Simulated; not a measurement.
LaNiO3:
```xyz
10
Lattice="2.7036 1.5609 4.3161 -2.7036 1.5609 4.3161 0.0000 -3.1218 4.3161" Properties=species:S:1:pos:R:3 pbc="T T T"
La     0.0000     0.0000     3.2371
La     0.0000     0.0000     9.7113
Ni     0.0000     0.0000     0.0000
Ni     0.0000     0.0000     6.4742
O      1.4812    -0.5563     7.5532
O     -1.4812     0.5563     5.3951
O     -0.2588     1.5609     7.5532
O      0.2588    -1.5609     5.3951
O     -1.2224    -1.0046     7.5532
O      1.2224     1.0046     5.3951
```

Relaxed with PBEsol. Special points in fractions of this cell's reciprocal vectors: Γ (0.000, 0.000, 0.000); T (0.500, 0.500, 0.500); H2 (0.746, 0.254, 0.500); H0 (0.500, -0.254, 0.254); L (0.500, 0.000, 0.000); S0 (0.377, -0.377, 0.000); S2 (0.623, 0.000, 0.377); F (0.500, 0.000, 0.500).

List the band energies nearest the Fermi level at these points for plane-wave PAW PBEsol.

In eV from the Fermi level; about four levels below and three above (degenerate sets whole), none deeper than 8.9 eV; points with the same levels are listed once.

```tsv
k	below	above
Γ	-1.04 -1.04 -0.23 -0.15 -0.15	2.65 2.65 3.21 3.21
T	-0.84 -0.84 -0.84 -0.84	0.96 0.96 0.96 0.96
H2	-0.63 -0.63 -0.19 -0.19	1.73 1.73 3.79 3.79
L	-0.96 -0.96 -0.74 -0.74	1.00 1.00 1.09 1.09
S0	-0.77 -0.46 -0.20 -0.12	1.23 2.16 3.78 3.78
F	-0.68 -0.51 -0.45 -0.04	0.90 2.64 3.76 3.77
```

Space group R-3c. The first step of the workflow began from a Materials Project structure, measured or hypothetical; the Crystallography Open Database files this formula in space group No. 167, but the cells were not matched. Its standing as an ambient phase is unchecked. The PBEsol relaxation kept the symmetry of its start; of distortions, only those at the zone centre were tested. The workflow began spin-polarised and lost its moments. No Hubbard U is applied. The compound may be a true metal, but semilocal functionals without U, or a wrong spin order, can also close a gap. Scalar-relativistic: spin–orbit coupling is off unless named, which matters more the heavier the elements.

Potentials: the later of the program's two PAW sets.
